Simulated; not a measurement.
Crystals of one structure type (zinc blende), relaxed and computed with DFT-PBE with PAW potentials.

```
crystal  a (Å)  gap (eV)  highest Γ mode, no LO–TO term (cm⁻¹)  G_Hill (GPa)  Θ_D (K)  ΔH_f (eV/atom)
-------  -----  --------  ------------------------------------  ------------  -------  --------------
InP      5.959      0.44                                   284          31.3      291           -0.24
InAs     6.186      none                                   199          25.3      234           -0.24
GaSb     6.214      none                                   208          28.9      248           -0.17
InSb     6.635      none                                   164          19.4      190           -0.13
```

All cells were relaxed under the symmetry of their starts (and spin orders); stability against distortions was not tested throughout. Spin–orbit coupling is left out wherever it is not named.

Potentials: the later of the program's two PAW sets.

Formation energies count from the lowest solids of the elements computed at the same level, not from gases.
